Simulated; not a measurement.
HfBrN:
```xyz
6
Lattice="3.5830 0.0000 0.0000 0.0000 4.1422 0.0000 0.0000 0.0000 9.7806" Properties=species:S:1:pos:R:3 pbc="T T T"
Hf     1.7915     0.0000     0.8619
Hf     0.0000     2.0711     8.9188
Br     1.7915     2.0711     6.8260
Br     0.0000     0.0000     2.9546
N      1.7915     2.0711     0.3081
N      0.0000     0.0000     9.4725
```

Relaxed with PBE. Special points in fractions of this cell's reciprocal vectors: Γ (0.000, 0.000, 0.000); X (0.500, 0.000, 0.000); S (0.500, 0.500, 0.000); Y (0.000, 0.500, 0.000); Z (0.000, 0.000, 0.500); U (0.500, 0.000, 0.500); R (0.500, 0.500, 0.500); T (0.000, 0.500, 0.500).

List the band energies nearest the valence-band maximum at these points for PBE (plane waves, PAW).

In eV from the valence-band maximum; about four levels below and three above (degenerate sets whole), none deeper than 8.9 eV; points with the same levels are listed once.

```
k                    below                above
-  -----------------------  -------------------
Γ   -1.68 -1.28 -0.63 0.00       2.10 3.21 3.45
X  -1.27 -1.27 -1.16 -1.16  3.90 3.90 4.06 4.06
S  -1.81 -1.81 -1.66 -1.66  3.48 3.48 3.58 3.58
Y  -1.75 -1.75 -1.16 -1.16  3.15 3.15 4.16 4.16
Z   -1.62 -1.25 -0.65 0.00       2.10 3.15 3.54
U  -1.27 -1.27 -1.16 -1.16  3.80 3.80 4.06 4.06
R  -1.78 -1.78 -1.67 -1.67  3.50 3.50 3.58 3.58
T  -1.57 -1.57 -1.16 -1.16  3.16 3.16 3.96 3.96
```

Space group Pmmn. The first step of the workflow began from a Materials Project structure, measured or hypothetical; the Crystallography Open Database files this formula in space group No. 59, but the cells were not matched. Whether it is the stable phase at ambient conditions was not checked. The cell was relaxed with PBE under the symmetry of its start; whether a distortion lowers the energy is not shown. No spin polarisation was allowed. A crystal of weakly bound layers computed without a dispersion correction: the cell and the soft elastic constants depend strongly on that. Spin–orbit coupling is left out wherever it is not named.

Potentials: the later of the program's two PAW sets.
